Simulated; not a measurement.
Zn2InO: balancing the decomposition

Level of theory: DFT PBE, scalar-relativistic, plane waves, PAW. All cells share a 420 eV cutoff and Γ-centred k meshes spaced at most about 0.3 Å⁻¹ (about 0.25 or finer for metals, 2π included). No spin polarisation.

Energies over the elements count from the elements' standard structures at the same level (O₂ as a molecule), with no fitted energy shifts.

These are static total energies at zero pressure. In Zn2InO P4/mmm an odd number of electrons in the primitive cell allows no gap without spin; a larger cell or a magnetic state could open one.

A trial structure of Zn2InO (reached from: random cell; relaxed: space group P4/mmm (No. 123), a = 4.072 Å, c = 4.496 Å) has a formation energy of -0.217 eV/atom. At its composition the lowest mixture among the elements and 9 reference phases computed alike (others may be missing) consists of these:

```json
{"phase": "Zn (solid)", "source": "element", "ΔE_f (eV/atom)": "-0.004"}
{"phase": "In (solid)", "source": "element", "ΔE_f (eV/atom)": "-0.002"}
{"phase": "ZnO (P6_3mc)", "source": "Materials Project", "ΔE_f (eV/atom)": "-1.424"}
```

The lowest database cells of Zn (-0.004) and In (-0.002) lie slightly below the reference, hence the non-zero entries.

Question: Write the balanced decomposition and find its energy per atom, per formula unit and per mole of formula units.

Answer: Balancing Zn, In and O gives Zn2InO → Zn + In + ZnO. The left side holds 4 atoms, and the products take 1/4 (Zn), 1/4 (In) and 2/4 (ZnO) of them. The mixture therefore lies at 1/4 × (-0.004) + 1/4 × (-0.002) + 2/4 × (-1.424) = -0.714 eV/atom. The reaction energy is -0.714 − (-0.217) = -0.497 eV/atom. Times 4 atoms that is -1.988 eV per Zn2InO, and times 96.485 it is -192 kJ per mole of Zn2InO. Decomposition is downhill, so the trial structure is unstable against this mixture.
